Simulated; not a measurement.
WSe₂:
Space group P-3m1 (No. 164); a = 3.2956 Å, b = 3.2956 Å, c = 7.3769 Å, α = 90.00°, β = 90.00°, γ = 120.00°

| atom | site | symmetry | x | y | z |
|---|---|---|---|---|---|
| W | 1a | -3m. | 0.0000 | 0.0000 | 0.0000 |
| Se | 2d | 3m. | 0.3333 | 0.6667 | 0.2333 |

Relaxed with PBE.

Question: Which orbitals make up the states near the Fermi level in PBE (plane waves, PAW)?

Answer: Within 0.5 eV of the Fermi level: W 5d 53 %, Se 4p 43 %. Projections are on Löwdin-orthogonalised atomic valence shells; empty p or d shells of many metals are not among them.

Question: Tabulate the density of states.

Answer: States/eV per cell of 3 atoms, in 0.25 eV bins, energy from the Fermi level.

```
E (eV)  total  Se 4p  W 5d  W 6s
------  -----  -----  ----  ----
-7.85    0.00   0.00  0.00  0.00
-7.60    0.00   0.00  0.00  0.00
-7.35    0.14   0.08  0.03  0.02
-7.10    0.77   0.46  0.19  0.09
-6.85    1.04   0.61  0.25  0.12
-6.60    1.24   0.72  0.29  0.14
-6.35    1.61   0.97  0.36  0.19
-6.10    1.29   0.74  0.29  0.15
-5.85    1.32   0.73  0.31  0.15
-5.60    5.07   3.78  1.03  0.08
-5.35    1.40   0.92  0.36  0.05
-5.10    1.22   0.77  0.39  0.03
-4.85    2.96   1.79  0.96  0.06
-4.60    3.16   1.89  1.02  0.06
-4.35    2.08   1.32  0.61  0.02
-4.10    3.25   2.04  1.01  0.03
-3.85    2.40   1.40  0.89  0.02
-3.60    2.44   1.43  0.90  0.01
-3.35    4.01   2.40  1.45  0.02
-3.10    3.57   2.53  0.85  0.02
-2.85    2.54   1.70  0.70  0.01
-2.60    1.79   1.17  0.52  0.01
-2.35    1.52   0.82  0.62  0.01
-2.10    1.01   0.55  0.41  0.01
-1.85    0.85   0.46  0.36  0.00
-1.60    1.20   0.66  0.50  0.00
-1.35    2.10   1.11  0.93  0.00
-1.10    2.17   0.83  1.29  0.01
-0.85    1.65   0.57  1.04  0.01
-0.60    0.88   0.36  0.50  0.01
-0.35    0.69   0.27  0.40  0.01
-0.10    0.69   0.27  0.39  0.01
0.15     2.30   1.06  1.14  0.03
0.40     2.38   1.04  1.25  0.03
0.65     1.94   0.77  1.10  0.02
0.90     1.88   0.57  1.24  0.02
1.15     2.02   0.39  1.55  0.04
1.40     1.87   0.24  1.55  0.04
1.65     2.19   0.31  1.77  0.05
1.90     1.59   0.25  1.26  0.04
2.15     1.47   0.48  0.79  0.05
2.40     2.37   0.86  1.20  0.04
2.65     1.97   0.77  0.96  0.03
2.90     1.51   0.65  0.67  0.03
3.15     2.69   1.28  1.11  0.09
3.40     2.51   1.01  1.02  0.17
3.65     1.66   0.55  0.65  0.17
3.90     1.50   0.51  0.61  0.13
4.15     0.32   0.07  0.08  0.05
4.40     0.47   0.07  0.04  0.16
4.65     0.93   0.16  0.10  0.24
```

A made-up cell: these elements were put on the sites of a structure type; the Crystallography Open Database copy checked does not list it. It is not the phase usual at ambient conditions (space group No. 194). The PBE relaxation kept the symmetry of its start; whether a distortion lowers the energy is not shown. No spin polarisation was allowed. A crystal of weakly bound layers computed without a dispersion correction: the cell and the soft elastic constants depend strongly on that. Spin–orbit coupling is left out wherever it is not named.

Potentials: the later of the program's two PAW sets.
